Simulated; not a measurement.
A film clamped on a beam works by its effective transverse coefficient e₃₁,f, which adds the part that comes from the free strain along the normal.

The reference row is ZnO. c-oriented films; the sign of axis 3 is chosen so that e₃₃ is positive. Field 20 V/μm.

Levels of theory: e₃₁, e₃₃, C₁₃, C₃₃: LDA, relaxed-ion tensors by finite strain, axis 3 along c; ε₃₃: LDA, linear response at fixed cell.

Runs started from generated or typed cells of the structure named: ZnO. Not checked to be the ambient phase: SiC (P6₃mc, hP16); BaTiO3 (R3m, slightly distorted cubic perovskite). No claim is made that these are known or stable phases: GaAlN2 (P3m1, hP4). Known as low-temperature phases: BaTiO3 (R3m, slightly distorted cubic perovskite). Spin–orbit coupling is left out unless named.

```
crystal                                            e₃₁ (C/m²)  e₃₃ (C/m²)  C₁₃ (GPa)  C₃₃ (GPa)  ε₃₃ (static)
-------------------------------------------------  ----------  ----------  ---------  ---------  ------------
SiC (P6₃mc, hP16)                                       −0.07        0.16         61        565          10.7
BaTiO3 (R3m, slightly distorted cubic perovskite)        3.53        4.99         60        292          53.1
ZnO (wurtzite), reference                               −0.70        1.32        124        238          10.2
GaAlN2 (P3m1, hP4)                                      −0.55        1.15        104        402          9.96
```

Definitions used: e₃₁,f = e₃₁ − e₃₃ C₁₃/C₃₃; d₃₃,f = e₃₃/C₃₃; stress = |e₃₁,f| × field; figure = e₃₁,f²/(ε₀ε₃₃) = e₃₁,f²/(0.008854 ε₃₃) in GPa.

Q: From the table, find e₃₁,f, d₃₃,f, film stress and harvesting figure for BaTiO3 (R3m, slightly distorted cubic perovskite).

A: 
- e₃₁,f = 3.53 − 4.99 × 60/292 = 2.505 C/m²
- d₃₃,f = 1000 × 4.99/292 = 17 pm/V
- film stress: |2.505| × 20 = 50 MPa
- harvesting figure: (2.505)²/(0.008854 × 53.1) = 13 GPa

Q: Rank all rows by harvesting figure, highest first.

A: The same steps for every row:

```
crystal                                            e₃₁,f (C/m²)  d₃₃,f (pm/V)  film stress (MPa)  harvesting figure (GPa)
-------------------------------------------------  ------------  ------------  -----------------  -----------------------
SiC (P6₃mc, hP16)                                        −0.087          0.28                1.7                    0.080
BaTiO3 (R3m, slightly distorted cubic perovskite)         2.505            17                 50                       13
ZnO (wurtzite), reference                                −1.388           5.5                 28                       21
GaAlN2 (P3m1, hP4)                                       −0.848           2.9                 17                      8.2
```

In order of harvesting figure, highest first: ZnO (21 ×/÷ 1.32) ≈ BaTiO3 (R3m, slightly distorted cubic perovskite) (13 ×/÷ 1.51) ≈ GaAlN2 (P3m1, hP4) (8.2 ×/÷ 1.31), SiC (P6₃mc, hP16) (0.080 ×/÷ 1.3). The ×/÷ follows from allowances picked for this note (e₃₁ 12 %, e₃₃ 12 %, C₁₃ 10 %, C₃₃ 10 %, ε₃₃ 12 %, 12 % for the model), carried to first order in the logarithm and added in quadrature; ≈ joins neighbours closer than their two factors, as logarithms, added in quadrature. At the edge of that rule, so that a last digit could turn the call: ZnO and BaTiO3 (R3m, slightly distorted cubic perovskite); BaTiO3 (R3m, slightly distorted cubic perovskite) and GaAlN2 (P3m1, hP4). On this figure 0 of 3 candidates do clearly better than the reference.

Single-domain 0 K values; domain walls add much in ferroelectric films. Where several phases of a formula are at hand, those over 0.1 eV/atom above the lowest were not drawn (by r²SCAN where it compared them, else by the largest value; a layered or molecular lowest phase counts only with a dispersion term); other phases could lie lower still. Rows were sampled with a lean to familiar crystals, related or not, whatever their agreement with measurement; tables with many equal figures were not kept. Limits of the draw: polar uniaxial crystals, |e₃₃| over 0.1 C/m², ε₃₃ under 300; no unfamiliar magnets, and cubic perovskites only if shown or known to be stable. As a rule kept out of such tables: 4f compounds, open-shell compounds run without a Hubbard term, cells found unstable in the tests at hand, cells close to a higher symmetry, and runs set to a pressure or over 12 % in volume from the crystal's fullest run.
